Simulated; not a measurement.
A scan (energy against volume; even scaling of the relaxed cell, symmetry kept) gave these values. All values below come from r2SCAN (plane waves to 500 eV, PAW, scalar-relativistic).

| Property | Value |
|---|---|
| Bulk modulus at fixed cell shape B₀ (third-order Birch-Murnaghan fit) | 105 GPa |
| Pressure derivative B₀′ (fit) | 5.9 |
| Equilibrium volume of the fit | 13.25 Å³/atom |

### Question
Of these crystals, all scanned alike, which one is it?
A. NiSi (MnP type, space group Pnma)
B. Mg (hcp, Mg type)
C. TiPbO₃ (tetragonal-perovskite type, space group P4mm)
D. Te (trigonal-Te type, space group P3_121)

### Answer
C, TiPbO₃ (tetragonal-perovskite type, space group P4mm). The others have, for the bulk modulus at fixed cell shape: Te 19.8 GPa, Mg 39.6 GPa, NiSi 181 GPa

All were relaxed with their symmetry unable to fall. NiSi is run without spin polarisation. Spin-orbit coupling is left out. TiPbO3 is run without spin polarisation. Some relaxations began with atoms very close together and may have settled on another branch. With the shape held, the modulus is that of even scaling; a crystal free to change shape is softer.

(A scan under strain: stresses follow from slopes of the energy per volume, elastic moduli from its curvatures.)
